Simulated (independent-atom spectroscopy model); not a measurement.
Simulated: specular X-ray reflectivity by Parratt recursion with Névot-Croce roughness and Henke factors; no beam divergence or background; θ is the grazing angle of incidence, not 2θ. Photon energy 8047.8 eV (λ = 1.5406 Å).

Q: A film of ZrO₂ lies on SiC (density 3.21 g/cm³, roughness 0.72 nm). What thickness, density and surface roughness give this curve?

| θ (°) | log₁₀ R |
| --- | --- |
| 0.09 | -0.01 |
| 0.13 | -0.02 |
| 0.17 | -0.02 |
| 0.21 | -0.03 |
| 0.25 | -0.05 |
| 0.29 | -0.12 |
| 0.33 | -0.59 |
| 0.37 | -1.17 |
| 0.41 | -1.23 |
| 0.45 | -1.89 |
| 0.49 | -1.90 |
| 0.53 | -1.86 |
| 0.57 | -2.28 |
| 0.61 | -2.64 |
| 0.65 | -2.42 |
| 0.69 | -2.51 |
| 0.73 | -2.96 |
| 0.77 | -3.12 |
| 0.81 | -2.92 |
| 0.85 | -3.03 |
| 0.89 | -3.46 |
| 0.93 | -3.58 |
| 0.97 | -3.37 |
| 1.01 | -3.47 |
| 1.05 | -3.87 |
| 1.09 | -4.03 |
| 1.13 | -3.81 |
| 1.17 | -3.87 |
| 1.21 | -4.23 |
| 1.25 | -4.47 |
| 1.29 | -4.24 |
| 1.33 | -4.25 |
| 1.37 | -4.57 |
| 1.41 | -4.88 |
| 1.45 | -4.68 |
| 1.49 | -4.64 |
| 1.53 | -4.90 |
| 1.57 | -5.28 |
| 1.61 | -5.13 |
| 1.65 | -5.04 |
| 1.69 | -5.24 |
| 1.73 | -5.64 |
| 1.77 | -5.59 |
| 1.81 | -5.45 |
| 1.85 | -5.59 |
| 1.89 | -5.98 |
| 1.93 | -6.06 |
| 1.97 | -5.89 |
| 2.01 | -5.97 |
| 2.05 | -6.31 |

A: The curve was made with thickness 25.8 nm, density 4.96 g/cm³ and roughness 0.69 nm. In a fit the fringe spacing fixes the thickness, the fringe contrast, and the critical angle where the film's is the higher one, the density, and the decay at high angle the roughness. Three successive clear minima on this grid, from 1.57° to 1.93°, give λ/(2Δsin θ) ≈ 25 nm without a refraction correction.
